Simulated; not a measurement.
MoS₂ in space group P6_3/mmc (No. 194; Mo on 2b, S on 4f) at seven volumes, the unnamed program at the PBE+D3(BJ) level (PAW), shape and atoms relaxed at each. One row is withheld.

```json
[
 {"V (Å³/atom)": "15.867", "P (GPa)": "5.98", "gap on the k-mesh (eV)": "0.37"},
 {"V (Å³/atom)": "16.390", "P (GPa)": "3.39", "gap on the k-mesh (eV)": "0.54"},
 {"V (Å³/atom)": "16.913", "P (GPa)": "1.41", "gap on the k-mesh (eV)": "0.69"},
 {"V (Å³/atom)": "17.436", "P (GPa)": "-0.01", "gap on the k-mesh (eV)": "0.84"},
 {"V (Å³/atom)": "17.959", "P (GPa)": "?", "gap on the k-mesh (eV)": "?"},
 {"V (Å³/atom)": "18.483", "P (GPa)": "-1.67", "gap on the k-mesh (eV)": "1.11"},
 {"V (Å³/atom)": "19.006", "P (GPa)": "-2.02", "gap on the k-mesh (eV)": "1.24"}
]
```

Question: Fit the shown pressures and predict the withheld one.

Answer: P = (3/2)B₀(x^(7/2) − x^(5/2))[1 + (3/4)(B′ − 4)(x − 1)] with x = (V₀/V)^(2/3). Least squares on the six rows gives V₀ = 17.435 Å³/atom, B₀ = 39.5 GPa, B′ = 10.88. At V = 17.959, x = 0.9805 and P = -0.99 GPa. The run itself gave -1.04 GPa.

Question: Do the same for the gap.

Answer: A parabola in y = ln(V/V₀) gives E_g = 0.84 + (4.8)y + (-2)y² eV; at y = 0.0296 that is 0.98 eV. The run gave 0.98 eV.

The workflow started from a Materials Project entry (that database holds measured and hypothetical structures alike). Its sites differ from those of the usual phase in this space group: another stacking or structure type. Symmetry was held in the PBE+D3(BJ) relaxation; its stability against distortions is not shown here. The run is not spin-polarised. Scalar-relativistic: spin–orbit coupling is off unless named, which matters more the heavier the elements.

Potentials: the earlier of the program's two PAW sets.
